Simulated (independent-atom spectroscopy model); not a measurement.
EuAl₂Ga₂: electron backscattering and penetration

Material: EuAl₂Ga₂, density 5.733 g/cm³ (from a DFT-relaxed cell). Simulated by single-scattering Monte Carlo in a thick homogeneous target (6000 tracks per energy, so values carry statistical noise): Dirac partial-wave elastic cross sections of free atoms and continuous slowing down by the Joy-Luo formula, without straggling or secondary electrons. Tracks are followed down to 3 % of the beam energy or 100 eV, whichever is larger.

Beam tilt 30° from the normal.

| beam (keV) | backscatter coefficient | mean exit energy / beam energy | depth holding 99 % of tracks (nm) | median deposition depth (nm) | radius holding 90 % of exits (nm) |
| --- | --- | --- | --- | --- | --- |
| 2 | 0.37 | 0.70 | 47 | 13 | 24 |
| 15 | 0.40 | 0.73 | 990 | 290 | 570 |
| 25 | 0.40 | 0.73 | 2300 | 680 | 1300 |

Run: 1.5 s of CPU time on 1 thread of Intel(R) Xeon(R) Processor @ 2.60GHz (shared host), peak memory 0.87 GiB.
